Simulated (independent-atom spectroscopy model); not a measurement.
# Angle-resolved photoemission from 0.32 nm NiO on SrTiO₃

Simulated: angle-resolved photoelectron peak ratio of a uniform film on a substrate, with effective attenuation lengths from TPP-2M inelastic mean free paths (nominal band gaps) corrected for elastic scattering by the single-scattering albedo, Dirac-Hartree-Slater cross sections, magic-angle geometry in the dipole approximation. Angles are from the surface normal. Film NiO (6.02 g/cm³) on SrTiO₃ (5.12 g/cm³), photon energy 1253.6 eV, peaks Ni 2p3/2 (film) and Ti 2p3/2 (substrate).

Attenuation lengths: 0.743 nm for the film peak in the film, 1.30 nm for the substrate peak in the film and 1.37 nm in the substrate.

The ratio is R = R∞·[1 − exp(−d/(L_f cos θ))]/exp(−d/(L_s cos θ)), with L_f and L_s the first two lengths and R∞ = 4.196 the ratio of the bulk signals, which holds the third.

| emission angle (°) | film/substrate ratio |
| --- | --- |
| 0 | 1.88 |
| 10 | 1.91 |
| 20 | 2.01 |
| 30 | 2.19 |
| 40 | 2.49 |
| 45 | 2.71 |
| 50 | 3.01 |
| 55 | 3.41 |
